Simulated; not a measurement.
The relaxed structure here is a generated cell of Si2W: the first start was made by placing the elements on the sites of a structure type, and the end was not matched to a known phase here, so it may be hypothetical. Known forms of Si2W include space group No. 139.

A relaxed structure of Si2W. Method: r2SCAN (plane waves to 500 eV, PAW, scalar-relativistic).

```cif
data_Si4W2
_chemical_formula_sum 'Si4 W2'
_space_group_name_H-M_alt 'P 1'
_space_group_IT_number 1
_cell_length_a 7.96476
_cell_length_b 7.96476
_cell_length_c 3.33704
_cell_angle_alpha 90.000
_cell_angle_beta 90.000
_cell_angle_gamma 155.077
loop_
_space_group_symop_operation_xyz
  'x, y, z'
loop_
_atom_site_label
_atom_site_type_symbol
_atom_site_fract_x
_atom_site_fract_y
_atom_site_fract_z
_atom_site_occupancy
Si1 Si 0.93889 0.06111 0.75000 1
Si2 Si 0.06111 0.93889 0.25000 1
Si3 Si 0.24772 0.75228 0.75000 1
Si4 Si 0.75228 0.24772 0.25000 1
W1 W 0.62957 0.37043 0.75000 1
W2 W 0.37043 0.62957 0.25000 1
```

Q: Find the space group and the Wyckoff positions (tolerance 0.01 Å).

A: Space group Cmcm (No. 63); a = 3.4373 Å, b = 15.5543 Å, c = 3.3370 Å, α = β = γ = 90.00°

```json
[
 {"atom": "Si", "site": "4c", "symmetry": "m2m", "x": "0.0000", "y": "0.0611", "z": "0.2500"},
 {"atom": "Si", "site": "4c", "symmetry": "m2m", "x": "0.0000", "y": "0.2477", "z": "0.7500"},
 {"atom": "W", "site": "4c", "symmetry": "m2m", "x": "0.0000", "y": "0.3704", "z": "0.2500"}
]
```

This is the AFLOW prototype A2B_oC12_63_2c_c (C49, as in ZrSi2).

Q: Give the shortest distances between elements (the closest pairs, up to four, under 3.6 Å).

A: Si–Si 2.40 Å; Si–W 2.52 Å; W–W 3.34 Å.

```yaml
volume_per_atom: 14.87 Å³
band_gap: zero (metallic)
Density of states at the Fermi level: about 0.34 states/eV/atom (0.05 eV Fermi–Dirac broadening, 14×14×14 k-mesh)
```

No spin polarisation in the result.

The run could not lose the symmetry of its start: the end is stationary, and may be a saddle point rather than a minimum.
